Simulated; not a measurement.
## antiNiAs-structured AcP

Method: PBEsol, scalar-relativistic; no spin polarisation; PAW, 600 eV, 8×8×4 k-mesh, Gaussian smearing of 0.05 eV; PAW files: the program's generated set soft_2.

```
Ac P
1.0
     4.27533    0.00000    0.00000
    -2.13767    3.70255    0.00000
     0.00000    0.00000    7.46529
Ac P
2 2
Cartesian
  0.0000 2.4684 1.8663
  2.1377 1.2342 5.5990
  0.0000 0.0000 0.0000
  0.0000 0.0000 3.7326
```

The start was a prototype's sites filled with these elements, not a measured cell.

The cell has space group P6_3/mmc (read at 0.01 Å). In it the stress is 0.00, 0.00, -0.01, 0.00, 0.00, 0.00 GPa and the largest force component 0.000 eV/Å. Each change below starts from this cell, without further relaxation. Stress is in GPa, positive in compression, in the order xx, yy, zz, yz, xz, xy; energies are counted from the cell above and are free energies with the smearing's entropy, which match forces and stress in a metal.

**Question.** One atom was moved along a Cartesian axis, and these forces appeared. Which atom, and about how far?
```tsv
atom	Fx (eV/Å)	Fy	Fz
Ac1	0.000	0.000	0.130
Ac2	0.000	0.000	-0.147
P3	0.000	0.000	0.009
P4	0.000	0.000	0.008
```

**Answer.** Atom 2 (Ac) is moved by 0.02 Å along z; the energy changes by 1.5 meV per cell.

**Question.** What stress follows from an engineering strain of -1 % in yz, atoms carried along?

**Answer.** 0.01, 0.02, 0.00, 0.44, 0.00, 0.00 GPa; the energy changes by 1.6 meV per cell.
The change of the stress over the strain gives a clamped-atom stiffness of about 44 GPa for this component.
In a harmonic crystal the energy would rise by V(½Cε² − σ₀ε), with σ₀ the stress of the unstrained cell, = 1.6 meV, which matches.

Spin–orbit coupling, which matters for such heavy elements, is left out.

Cost: 3 timed runs behind this (PBEsol single point; inputs of 4 atoms) took 12 to 36 s of wall time each, on 4 threads (processor not recorded). The program was a development build.
